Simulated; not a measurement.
Given:

TiN:
```xyz
2
Lattice="0.0000 2.0858 2.0858 2.0858 0.0000 2.0858 2.0858 2.0858 0.0000" Properties=species:S:1:pos:R:3 pbc="T T T"
Ti     0.0000     0.0000     0.0000
N      2.0858     2.0858     2.0858
```

This is the LDA-relaxed structure.

**Question.** All from LDA in a plane-wave PAW code, unless another level is named. Give the electronic character.

**Answer.** metallic (no gap).

**Question.** Give the density of states at the Fermi level.

**Answer.** 0.39 states/eV per atom (mean over ±0.08 eV).

**Question.** Give the formation energy from the elements (no fitted shifts).

**Answer.** -2.11 eV/atom.

Space group Fm-3m (rock salt). The cell was relaxed with LDA under the symmetry of its start. No spin polarisation was allowed. With an odd number of electrons in the cell and no spin polarisation, the count alone makes it a metal. The references are the lowest solids computed at this level, not always the standard phases (solids in place of the gases).

Potentials: the earlier of the program's two PAW sets. The files were generated under PBE; for other functionals the program regenerates the frozen cores, and for LDA and PBEsol the local potential too.
